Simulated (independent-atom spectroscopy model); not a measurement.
Calculated for a thin film: kinematic factor at the mean atomic weight, Rutherford cross section in the laboratory frame with L'Ecuyer screening, area = atoms × cross section. Energy loss, isotope splitting and nuclear resonances are left out, resolution is ideal, and atoms about as light as the ion give no peak. Conditions: 2 MeV ⁴He ions, scattering angle 165°.

Question: Which composition gives this spectrum?

```
energy (keV)  relative intensity
         150               0.083
         862                 6.0
        1828               100.0
```

In this model the signal per atom, relative to the largest, is 0.000826 for the peak at 150, 0.0149 for the peak at 862, 1.00 for the peak at 1828.

A. Li₂Lu₃F₅
B. Li₂Lu₃F₂
C. Li₂LuF₅
D. LiLuF₄

Answer: D. Assignments: 150 Li, 862 F, 1828 Lu. Intensity over signal per atom gives Li 0.083/0.000826 ≈ 100, F 6.0/0.0149 ≈ 400, Lu 100.0/1.00 ≈ 100, in the ratio 1 : 4 : 1.
